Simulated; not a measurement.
FePt:
```yaml
crystal:
  lattice:
    - [2.68841, 0.00000, 0.00000]
    - [0.00000, 2.68841, 0.00000]
    - [0.00000, 0.00000, 3.71303]
  atoms:
    - { symbol: Fe, position: [0.00000, 0.00000, 0.00000] }
    - { symbol: Pt, position: [0.50000, 0.50000, 0.50000] }
```

Relaxed with PBEsol. The run started spin-polarised and ended ferromagnetic. Special points in fractions of this cell's reciprocal vectors: Γ (0.000, 0.000, 0.000); X (0.000, 0.500, 0.000); M (0.500, 0.500, 0.000); Z (0.000, 0.000, 0.500); R (0.000, 0.500, 0.500); A (0.500, 0.500, 0.500).

**Question.** List the band energies nearest the Fermi level at these points for PBEsol in a plane-wave PAW code.

**Answer.** In eV from the Fermi level; about four levels below and three above (degenerate sets whole), none deeper than 8.9 eV; … stands for higher levels left out; points with the same levels are listed once.

```
k                            below                  above
---  -----------------------------  ---------------------
Γ ↑        -1.89 -0.44 -0.29 -0.29  2.04 9.84 11.87 11.87
X ↑        -2.77 -2.45 -2.06 -1.65        0.30 2.21 10.45
M ↑        -0.90 -0.43 -0.38 -0.38         0.69 1.58 1.58
Z ↑        -2.20 -2.20 -1.72 -0.79          15.59 15.84 …
R ↑        -0.74 -0.65 -0.44 -0.32        4.96 6.99 16.04
A ↑  -3.54 -3.54 -2.25 -1.83 -0.90         0.70 6.99 6.99
Γ ↓        -2.44 -2.44 -0.87 -0.73    0.53 1.72 1.78 1.78
X ↓        -2.55 -1.40 -1.28 -0.99         0.49 0.75 2.52
M ↓        -6.81 -5.21 -5.21 -4.96         1.04 1.29 1.70
Z ↓        -1.95 -1.95 -1.49 -0.54         0.07 0.48 0.48
R ↓        -2.30 -0.56 -0.52 -0.51         0.99 1.56 1.66
A ↓        -2.13 -1.57 -1.44 -1.44         0.73 1.04 1.88
```

Space group P4/mmm (L1₀ or tetragonal B2). The PBEsol relaxation kept the symmetry of its start. Spin order of the final state: ferromagnetic, chosen from 5 collinear starts compared on coarse meshes (ties went to the first, and starts can fall back to one state), not a proven ground state: on those meshes the antiferromagnet with Fe layers alternating along c came out marginally lower. Textbook magnetic order: ferromagnetic. Spin–orbit coupling is left out wherever it is not named.

Potentials: the later of the program's two PAW sets.
